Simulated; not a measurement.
Simulated powder pattern, neutron, λ = 1.5401 Å (kinematic, ideal powder, no thermal factors, coherent scattering alone; the 30 strongest lines at most, above 1 %, up to 2θ = 90°):

```csv
2θ (°),d (Å),I/Imax (%)
28.67,3.110,51
33.22,2.694,1.1
47.70,1.905,100
56.60,1.624,46
69.75,1.347,28
77.08,1.236,30
79.47,1.205,1.1
88.90,1.100,85
```

The pattern belongs to a structure relaxed with plane-wave PAW r²SCAN.

**Question.** Pick the material that matches.
(A) Si2Ni, fluorite or antifluorite type
(B) SiO2, P4_12_12 (Si on 4a, O on 8b)
(C) Si3N4, P6_3/m (Si on 6h, N on 2d, N on 6h)
(D) Si3N4, Fd-3m (Si on 16c, Si on 8b, N on 32e)

**Answer.** A, Si2Ni, fluorite or antifluorite type

**Question.** Give the lattice parameters.

**Answer.** a = 5.387 Å.

Space group Fm-3m (fluorite or antifluorite type). The cell was relaxed with r²SCAN under the symmetry of its start; of distortions, only those at the zone centre were tested. The run is not spin-polarised.

Potentials: the earlier of the program's two PAW sets.
